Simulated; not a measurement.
**SnCl3 and its competing phases**

The calculation used an electronic-structure code, DFT PBE, scalar-relativistic, plane waves, PAW. All cells share a 420 eV cutoff and Γ-centred k meshes spaced at most about 0.3 Å⁻¹ (about 0.25 or finer for metals, 2π included). No spin polarisation.

Energies over the elements count from the elements' standard structures at the same level (Cl₂ as a molecule), with no fitted energy shifts. The references include grey tin.

These are static total energies at zero pressure. Weakly bound directions are ill-defined at this level, which has no dispersion term (SnCl2 Pnma, SnCl4 P2_1/c). In SnCl3 Pm-3m an odd number of electrons in the primitive cell allows no gap without spin; a larger cell or a magnetic state could open one. A magnetic state wasn't ruled out in cells without spin, among them SnCl3 Pm-3m.

The competitors are the elements and 2 reference phases of this chemical system (from databases or known types: SnCl2, SnCl4), relaxed at the same level; other known phases may be missing.

The candidate was reached from: random cell.

```
CELL_PARAMETERS angstrom
5.22134 0.00000 0.00000
0.00000 5.22134 0.00000
0.00000 0.00000 5.22134
ATOMIC_POSITIONS crystal
Sn 0.50000 0.50000 0.50000
Cl 0.00000 0.50000 0.50000
Cl 0.50000 0.00000 0.50000
Cl 0.50000 0.50000 0.00000
```

**Question.** Where does it stand against these competitors?

**Answer.** Not stable. Its formation energy is -0.883 eV/atom. The lowest competing mixture at this composition is this:

| phase | space group | source | share of atoms | ΔE_f (eV/atom) |
| --- | --- | --- | --- | --- |
| SnCl2 | Pnma (No. 62) | Materials Project | 0.3750 | -1.047 |
| SnCl4 | P2_1/c (No. 14) | Materials Project | 0.6250 | -0.986 |

The mixture lies at -1.009 eV/atom, and the candidate lies 126 meV/atom above it. The candidate matches no cell in the subsets of the Crystallography Open Database and the Materials Project at hand. It is metastable at best. It has the ReO3 type.
